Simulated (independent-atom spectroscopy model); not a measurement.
**X-ray reflectivity of CaF₂ / Pt / Zr / GaN**

Calculated: specular X-ray reflectivity by Parratt recursion with Névot-Croce roughness and Henke factors; no beam divergence or background; θ is the grazing angle of incidence, not 2θ. Photon energy 8047.8 eV; layers from the top.

| layer | density (g/cm³) | thickness (nm) | roughness of its top (nm) |
| --- | --- | --- | --- |
| CaF₂ | 2.81 | 9.27 | 0.66 |
| Pt | 19.99 | 3.82 | 0.62 |
| Zr | 6.5 | 2.95 | 0.14 |
| GaN | 6.15 | substrate | 0.65 |

```
θ (°)  log₁₀ R
  0.1    -0.01
 0.15    -0.02
  0.2    -0.03
 0.25    -0.05
  0.3    -0.08
 0.35    -0.19
  0.4    -0.35
 0.45    -0.45
  0.5    -0.50
 0.55    -0.56
  0.6    -0.67
 0.65    -0.83
  0.7    -1.02
 0.75    -1.22
  0.8    -1.38
 0.85    -1.50
  0.9    -1.63
 0.95    -1.80
    1    -2.03
 1.05    -2.35
  1.1    -2.75
 1.15    -3.17
  1.2    -3.50
 1.25    -3.75
  1.3    -4.13
 1.35    -4.21
  1.4    -3.72
 1.45    -3.39
  1.5    -3.22
 1.55    -3.17
  1.6    -3.18
 1.65    -3.24
  1.7    -3.29
 1.75    -3.33
  1.8    -3.35
 1.85    -3.39
  1.9    -3.46
 1.95    -3.57
    2    -3.71
 2.05    -3.85
```

The reflectivity stays below one half from 0.4° on. Away from its ends the grid shows 1 minimum deeper than 0.02 in log₁₀ R, and log₁₀ R is -3.8 at 2.05°.
